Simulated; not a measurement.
An input:

Input:
```yaml
crystal:
  lattice:
    - [2.88220576, 0.0, 0.0]
    - [0.0, 4.7879597451, 0.0]
    - [0.0, 0.0, 4.8104071608]
  atoms:
    - { symbol: Si, position: [0.0, 0.3875102949, 0.9913620923] }
    - { symbol: N, position: [0.5, 0.4825144441, 0.8239856493] }
    - { symbol: F, position: [0.0, 0.0572796912, 0.0179852584] }
    - { symbol: Si, position: [0.5, 0.6124897051, 0.4913620923] }
    - { symbol: N, position: [0.0, 0.5174855559, 0.3239856493] }
    - { symbol: F, position: [0.5, 0.9427203088, 0.5179852584] }
kpoints:
  mp_grid: { grid: [10, 6, 6] }
basis: { xc_grid: 2 }
hamiltonian:
  xc: lda
  pseudopotentials: { paw: { folder: ./paw }, kind: paw }
scf:
  occupations: { method: gaussian, width: 0.01 }
relax:
  f_tol: 0.002
  max_steps: 60
  cell: { stress_tol: 0.03 }
output: { eigenvalues: true }
```

How many symmetry operations and irreducible k-points will the run report?

4 operations, 96 of 360 k-points.

With a cutoff of 420 eV, how many plane waves at Γ?

1309.

It took around 50 core-seconds (rough) on shared server cores.

Space group Pmn2_1. The start of the workflow was typed in or built on a structure type; neither database checked (COD, Materials Project) lists it. Its standing as an ambient phase is unchecked. The cell was relaxed with LDA under the symmetry of its start; whether a distortion lowers the energy is not shown. A crystal of weakly bound layers computed without a dispersion correction: the cell and the soft elastic constants depend strongly on that.

Potentials: the earlier of the program's two PAW sets. The files were generated under PBE; for other functionals the program regenerates the frozen cores, and for LDA and PBEsol the local potential too.

The program is a plane-wave DFT code.
